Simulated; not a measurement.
A run. Input:

Input:
```yaml
crystal:
  lattice:
    - [3.3062659038, 0.0, 0.0]
    - [0.0, 5.3004906679, 0.0]
    - [0.0, 0.0, 5.4631108966]
  atoms:
    - { symbol: Mn, position: [0.5, 0.1869891477, 0.0129060246], spin: 4.15 }
    - { symbol: Mn, position: [0.5, 0.8130108523, 0.5129060246], spin: 4.15 }
    - { symbol: O, position: [0.5, 0.1602381232, 0.3735239754], spin: 0.0 }
    - { symbol: O, position: [0.5, 0.8397618768, 0.8735239754], spin: 0.0 }
    - { symbol: Mn, position: [0.0, 0.6869891477, 0.0129060246], spin: -4.15 }
    - { symbol: Mn, position: [0.0, 0.3130108523, 0.5129060246], spin: -4.15 }
    - { symbol: O, position: [0.0, 0.6602381232, 0.3735239754], spin: 0.0 }
    - { symbol: O, position: [0.0, 0.3397618768, 0.8735239754], spin: 0.0 }
kpoints:
  mp_grid: { grid: [12, 8, 8] }
  band_path:
    path:
      - [[0.0, 0.0, 0.0], [0.5, 0.0, 0.0], [0.5, 0.5, 0.0], [0.0, 0.5, 0.0], [0.0, 0.0, 0.0], [0.0, 0.0, 0.5], [0.5, 0.0, 0.5], [0.5, 0.5, 0.5], [0.0, 0.5, 0.5], [0.0, 0.0, 0.5]]  # Γ-X-S-Y-Γ-Z-U-R-T-Z
      - [[0.5, 0.0, 0.0], [0.5, 0.0, 0.5]]  # X-U
      - [[0.0, 0.5, 0.0], [0.0, 0.5, 0.5]]  # Y-T
      - [[0.5, 0.5, 0.0], [0.5, 0.5, 0.5]]  # S-R
    npoints: 9
basis: { xc_grid: 2 }
hamiltonian:
  xc: pbesol
  pseudopotentials: { kind: paw }
magnetization: { spin_polarized: true }
scf:
  n_extra_bands: 25
  convergence: { dr2_threshold: 0.0000000001 }
  occupations: { method: gaussian, width: 0.05 }
checkpoint: { write: metal.run }
output:
  forces: true
  stress: true
  eigenvalues: true
  cutoff_correction: 700 eV
  dos:
    e_range: [-15.0, 12.0]
    de: 0.05
    nscf_kmesh: { grid: [19, 12, 12] }
    projected: { site_lists: { cell: [Mn, O] } }
```

Output (shortened):

```
Pseudopotential: Mn, paw, valence charge 15
Pseudopotential: O, paw, valence charge 6
Functional definition: PBEsol
Crystal: 8 atoms, lattice volume = 95.740 Å³
Basis set: ecut = 420 eV, 1869 PW (Γ), exchange–correlation on 48×72×80 points (8 copies of the dense FFT grid, shifted against one another)
Bands: 67, of which v1, the nominal top of the filled ones, is band 42 counted from 1 (41 counted from 0)
Symmetry: 4 space group operations
Space group: Pmc21 (ITA 26), of the structure as read, at distance tolerance 4.6e-5 Å
k-points: 175 of 768 (time reversal used)
Starting moments: Σ|m| = 16.6 μB on 4 of 8 sites
Starting magnetic order: antiferromagnet; a translation exchanges its spin sublattices: spin-degenerate at every k-point
spin-down is spin-up translated by (0.5, 0.5, 0) …
SCF iter   1: F=—  HF=-17718.043545 eV  |F-HF|=—  |Δ(HF+E_count)|=         —  Δρ=8.34e-2 (↑8.34e-2 ↓8.34e-2)  dr2=1.71e1  dr2_m=1.44e0  M=0.000 μB ∫|m|=16.982 μB  β_m=0.30  ethr=3.10e-3  ⟨swp⟩=4.8  Hψ=39561  notcnv=0  defer=851
Mixer restart at iter 1: flushing history
preconditioner: auto → Resta (q_TF=auto, 2.669 Å⁻¹)
spin=Collinear: Resta preconditioning applied to the charge; magnetization (m = ρ↑ − ρ↓) channel mixes plain (no charge-response kernel on spin).
SCF iter   2: F=—  HF=-17718.020686 eV  |F-HF|=—  |Δ(HF+E_count)|=   2.29e-2  Δρ=3.54e-2 (↑3.54e-2 ↓3.54e-2)  dr2=3.06e0  dr2_m=4.24e-1  M=0.000 μB ∫|m|=17.102 μB  β_m=0.39  ethr=3.10e-3  ⟨swp⟩=3.0  Hψ=21258  notcnv=0  defer=3412
SCF iter   3: F=—  HF=-17718.681848 eV  |F-HF|=—  |Δ(HF+E_count)|=   6.61e-1  Δρ=1.23e-2 (↑1.23e-2 ↓1.23e-2)  dr2=5.41e-1  dr2_m=2.60e-2  M=0.000 μB ∫|m|=17.018 μB  β_m=0.56  ethr=3.10e-3  ⟨swp⟩=2.8  Hψ=16311  notcnv=0  defer=3254
SCF iter   4: F=—  HF=-17718.778022 eV  |F-HF|=—  |Δ(HF+E_count)|=   9.62e-2  Δρ=4.23e-3 (↑4.23e-3 ↓4.23e-3)  dr2=5.86e-2  dr2_m=2.41e-3  M=0.000 μB ∫|m|=17.007 μB  β_m=0.70  ethr=6.44e-4  ⟨swp⟩=2.1  Hψ=14627  notcnv=0  defer=3254
SCF iter   5: F=—  HF=-17718.777585 eV  |F-HF|=—  |Δ(HF+E_count)|=   4.37e-4  Δρ=3.09e-3 (↑3.09e-3 ↓3.09e-3)  dr2=1.32e-2  dr2_m=3.00e-3  M=0.000 μB ∫|m|=16.985 μB  β_m=0.78  ethr=6.97e-5  ⟨swp⟩=2.9  Hψ=19365  notcnv=0  defer=3178
SCF iter   6: F=—  HF=-17718.779823 eV  |F-HF|=—  |Δ(HF+E_count)|=   2.24e-3  Δρ=7.52e-4 (↑7.52e-4 ↓7.52e-4)  dr2=6.76e-4  dr2_m=3.21e-4  M=0.000 μB ∫|m|=17.012 μB  β_m=0.87  ethr=1.57e-5  ⟨swp⟩=2.2  Hψ=18674  notcnv=0  defer=3178
SCF iter   7: F=—  HF=-17718.779859 eV  |F-HF|=—  |Δ(HF+E_count)|=   3.52e-5  Δρ=1.66e-4 (↑1.66e-4 ↓1.66e-4)  dr2=4.94e-5  dr2_m=9.25e-6  M=0.000 μB ∫|m|=17.007 μB  β_m=0.93  ethr=8.04e-7  ⟨swp⟩=2.7  Hψ=17210  notcnv=0  defer=3178
SCF iter   8: F=—  HF=-17718.779819 eV  |F-HF|=—  |Δ(HF+E_count)|=   3.94e-5  Δρ=3.77e-5 (↑3.77e-5 ↓3.77e-5)  dr2=2.79e-6  dr2_m=4.54e-7  M=0.000 μB ∫|m|=17.006 μB  β_m=0.97  ethr=5.89e-8  ⟨swp⟩=2.0  Hψ=15576  notcnv=0  defer=3178
SCF iter  12: F=-17718.779820 eV  HF=-17718.779820 eV  |F-HF|=7.28e-12  |Δ(HF+E_count)|=  7.28e-12  Δρ=8.34e-8 (↑8.34e-8 ↓8.34e-8)  dr2=2.10e-11  dr2_m=2.43e-13  M=0.000 μB ∫|m|=17.006 μB  ethr=1.00e-12  ⟨swp⟩=9.1  Hψ=65942  notcnv=0
SCF 1 converged in 12 iterations: F = -17718.779820 eV  dr2 = 2.10e-11
NSCF: frozen V_eff on 112 k-points
spin-down is spin-up translated by (0.5, 0.5, 0) …
NSCF: frozen V_eff on 490 k-points
spin-down is spin-up translated by (0.5, 0.5, 0) …
SCF converged after 12 iterations
Magnetization: 0.0000 μB (42.0000 up, 42.0000 down)
Absolute magnetization: 17.0148 μB (∫|ρ↑−ρ↓|, with the PAW one-centre terms)
Spin contamination: 8.5869 ħ² per cell (⟨S²⟩ above its minimum at these occupations)
Per-site moments (μB) at R_I (Å): [(3.5192748834468266, 0.8147666644424663), (3.519274883446825, 0.8147666644424663), (0.0038733604610203228, 0.8147666644424663), (0.0038733604610215913, 0.8147666644424663), (-3.5192748834468266, 0.8147666644424663), …
Free energy (F): -17718.779820 eV
Harris-Foulkes:  -17718.779820 eV  (|F-HF|=7.28e-12)
Internal energy: -17718.779663 eV  (E = F + TS)
E sigma→0 (E₀):  -17718.779741 eV
Entropy (-TS):   -0.000157 eV (-0.020 meV/atom)
Estimated correction to a cutoff of 700 eV: -0.038971 eV
Fermi energy:    11.391682 eV
--- Per-component energies (eV) ---
  E_band       = -1130.412767
  E_kinetic    = 1900.820862
  E_local      = -9929.348798  (includes V_loc(G=0)·N_el)
  E_nonlocal   = 1202.291425
  E_hartree    = 3999.322525
  E_xc         = -732.754502
  E_vxc        = -941.002067  (∫ρ·V_xc dr)
  E_paw        = -5711.126542  (= ΣΔE_a)
  E_vpaw       = -1361.828683  (= ΣTr[D̂ρ^β])
  E_aug_tail   = 0.009724  (compensation charges beyond the density's cutoff)
  E_ewald      = -8448.814108
  E_core_change = 0.819753  (= ΣΔE_core)
  E_smearing   = -0.000157  (= −TS)
  E_closure    = 0.000000  (closes the sum)
  Σ components = -17718.779820   (vs F -17718.779820, Δ=0.00e0)
  [band-id]    e_kinetic+e_local+e_nonlocal+2·e_hartree+e_vxc+e_vpaw+e_augmentation_tail = -1130.412489   (vs E_band -1130.412767, Δ=2.78e-4)
--- Forces (eV/Å), atoms counted from 1 ---
  atom   1  Mn     0.00000000    -0.00011339     0.00008170
  atom   2  Mn     0.00000000     0.00011339     0.00008170
  atom   3  O      0.00000000     0.00001797    -0.00008189
  atom   4  O      0.00000000    -0.00001797    -0.00008189
  atom   5  Mn     0.00000000    -0.00011339     0.00008170
  atom   6  Mn     0.00000000     0.00011339     0.00008170
  atom   7  O      0.00000000     0.00001797    -0.00008189
  atom   8  O      0.00000000    -0.00001797    -0.00008189
  max |Σ_I F_I| component: 7.77e-7 eV/Å
--- Stress (GPa, compression-positive) ---
       -0.001953       0.000000       0.000000
        0.000000      -0.012100       0.000000
        0.000000       0.000000       0.007298
  P = ⅓ Tr σ = -0.0023 GPa (-0.023 kbar)
--- Band table (eV; the first three rows and the last of 350) ---
  k-point 0 ↑: bands = ["-69.3743", "-69.3734", "-65.0134", "-65.0122", "-38.3127", "-38.3068", "-38.2695", "-38.2570", "-38.2228", "-38.2216", "-34.0448", "-34.0418", "-33.9743", "-33.9624", "-33.9622", "-33.9609", "-8.4023", "-7.8334", "-7.7400", "-7.5976", …
  k-point 1 ↑: bands = ["-69.3743", "-69.3734", "-65.0133", "-65.0123", "-38.3125", "-38.3071", "-38.2689", "-38.2574", "-38.2227", "-38.2216", "-34.0447", "-34.0419", "-33.9739", "-33.9627", "-33.9624", "-33.9610", "-8.3809", "-7.8552", "-7.7335", "-7.6019", …
  k-point 2 ↑: bands = ["-69.3742", "-69.3735", "-65.0132", "-65.0124", "-38.3121", "-38.3080", "-38.2673", "-38.2585", "-38.2226", "-38.2217", "-34.0445", "-34.0424", "-33.9725", "-33.9640", "-33.9622", "-33.9612", "-8.3197", "-7.9172", "-7.7155", "-7.6147", …
  k-point 174 ↓: bands = ["-69.3727", "-69.3727", "-65.0113", "-65.0113", "-38.3080", "-38.3080", "-38.2606", "-38.2606", "-38.2456", "-38.2456", "-34.0412", "-34.0412", "-33.9926", "-33.9926", "-33.9646", "-33.9646", "-7.7171", "-7.7171", "-7.7074", …
```

Cost: about 11 core-minutes (a rough figure) on shared cores.

Space group Cmc2_1. The workflow started from an entry of the Crystallography Open Database (COD); the relaxed space group is not among those it files for this formula. It is not the phase usual at ambient conditions (space group No. 225). The PBEsol relaxation kept the symmetry of its start, as lowered by the spin order; its stability against distortions is not shown here. Magnetic state: antiferromagnetic, chosen from 5 collinear starts compared on coarse meshes (ties went to the first, and starts can fall back to one state), not a proven ground state. No Hubbard U is applied. Semilocal functionals without U, or a wrong spin order, can close a gap. Point labels and valley counts follow the cell and symmetry of the run, lower than the named group.

Potentials: the later of the program's two PAW sets.

The program is a plane-wave DFT code.
